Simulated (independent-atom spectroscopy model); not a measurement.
# X-ray reflectivity of Be / CoSi₂ / LiF / WSe₂ / GaAs

Simulated: specular X-ray reflectivity by Parratt recursion with Névot-Croce roughness and Henke factors; no beam divergence or background; θ is the grazing angle of incidence, not 2θ. Photon energy 17479.3 eV; layers from the top.

| layer | density (g/cm³) | thickness (nm) | roughness of its top (nm) |
| --- | --- | --- | --- |
| Be | 1.58 | 3.5 | 0.74 |
| CoSi₂ | 4.94 | 10.6 | 0.99 |
| LiF | 2.28 | 12.5 | 0.43 |
| WSe₂ | 9.07 | 4.25 | 0.19 |
| GaAs | 5.32 | substrate | 0.2 |

| θ (°) | log₁₀ R |
| --- | --- |
| 0.06 | -0.01 |
| 0.07 | -0.01 |
| 0.08 | -0.01 |
| 0.09 | -0.01 |
| 0.1 | -0.01 |
| 0.11 | -0.02 |
| 0.12 | -0.05 |
| 0.13 | -0.97 |
| 0.14 | -0.06 |
| 0.15 | -0.10 |
| 0.16 | -0.18 |
| 0.17 | -0.37 |
| 0.18 | -0.84 |
| 0.19 | -1.76 |
| 0.2 | -1.38 |
| 0.21 | -1.12 |
| 0.22 | -1.11 |
| 0.23 | -1.23 |
| 0.24 | -1.37 |
| 0.25 | -1.43 |
| 0.26 | -1.39 |
| 0.27 | -1.35 |
| 0.28 | -1.37 |
| 0.29 | -1.46 |
| 0.3 | -1.61 |
| 0.31 | -1.84 |
| 0.32 | -2.14 |
| 0.33 | -2.47 |
| 0.34 | -2.56 |
| 0.35 | -2.41 |
| 0.36 | -2.26 |
| 0.37 | -2.19 |
| 0.38 | -2.20 |
| 0.39 | -2.28 |
| 0.4 | -2.43 |
| 0.41 | -2.61 |
| 0.42 | -2.77 |
| 0.43 | -2.86 |
| 0.44 | -2.91 |
| 0.45 | -2.98 |

The reflectivity stays below one half from 0.17° on. Away from its ends the grid shows 4 minima deeper than 0.02 in log₁₀ R, and log₁₀ R is -3.0 at 0.45°.
